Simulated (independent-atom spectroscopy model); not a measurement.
Model calculation of the refractive index n = 1 − δ + i β from Henke atomic scattering factors, independent atoms; the tables cover 30 eV to 30 keV.

The intended calculation: SrZn₂As₂, density 5.463 g/cm³, photon energy 5414.7 eV.

Task: This was typed. What does the program do?

```yaml
formula: Sr2Zn2As
density: 5.463   # g/cm3
photon_energy: 5414.7   # eV
```

Result: It runs and returns δ = 3.407e-05, β = 2.483e-06. The atom counts were typed in reverse order, Sr₂Zn₂As for SrZn₂As₂. The sound input gives δ = 3.411e-05 and β = 2.241e-06.
